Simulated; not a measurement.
Ca3Sn (L12 type) from its elements: all-electron against pseudopotential results

```xyz
4
Lattice="4.9451 0.0000 0.0000 0.0000 4.9451 0.0000 0.0000 0.0000 4.9451" Properties=species:S:1:pos:R:3 pbc="T T T"
Sn    0.0000    0.0000    0.0000
Ca    0.0000    2.4725    2.4725
Ca    2.4725    0.0000    2.4725
Ca    2.4725    2.4725    0.0000
```

The cell comes from a relaxation on PAW files under the same functional, begun from a prototype that needn't be the stable phase.

Level of theory: DFT with PBEsol, scalar-relativistic, in the program; a Γ-centred 7×7×7 k mesh, Fermi–Dirac smearing of 0.05 eV, no spin polarisation. LAPW: all electrons, basis error target 0.5 meV/atom; PAW: frozen-core files, cutoff 420 eV; crystal datasets: all electrons, by PAW datasets that the program makes for each cell.

The elements are taken as Ca fcc, Sn alpha-Sn, each relaxed on PAW files under the same functional and computed by the same method as the compound; zero-point and thermal terms are left out.

Spin–orbit coupling is left out, which matters for the heavy atoms. The PAW files were made under PBE.

What is the formation energy by LAPW, and how far do the other methods lie from it?

-0.489 eV/atom; PAW +0.2 meV/atom; crystal datasets +0.1 meV/atom. The compound is bound against these elements; other compounds of the system weren't compared.

Give the LAPW value for one formula unit in kJ/mol.

-0.489 eV/atom × 4 atoms × 96.485 kJ/(mol·eV) = -188.7 kJ/mol, at zero temperature and without zero-point motion.

Cost: 3 timed runs behind this (inputs of 4 atoms) took 8.7 to 27 s of wall time each, on one thread of Arm Neoverse V1. Launch command: `dft run input.yaml --threads 1 --pin off --max-ram 3072MiB --backend cpu --events-out ev --progress --plain --runs-dir out`. The hosts were shared with other jobs. The program was a development build.
